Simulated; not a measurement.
In PBEsol (plane waves, PAW), Cs in the fcc (Cu type) structure (Fm-3m) relaxes to a = 7.570 Å. Cs has 12 nearest neighbours from 5.35 Å (cuboctahedral).

Electronic character: metallic (no gap). Gap from PBEsol with spin–orbit coupling: none (metallic).

An equation-of-state fit gives a bulk modulus of 2.1 GPa. The relaxed-ion elastic constants in GPa are C11 = 2.4, C12 = 1.9, C44 = 1.6. The elastic constants imply a Debye temperature near 42.7 K.

The first step of the workflow began from a Materials Project structure, measured or hypothetical; the Crystallography Open Database files this formula in space group No. 225, but the cells were not matched. It is not the phase usual at ambient conditions (space group No. 229). Symmetry was held in the PBEsol relaxation; whether a distortion lowers the energy is not shown. As this level gives no gap, shear constants depend on the k-mesh and smearing (Fermi–Dirac, 0.1 eV here). Scalar-relativistic: spin–orbit coupling is off unless named, which matters more the heavier the elements.

Potentials: the later of the program's two PAW sets.
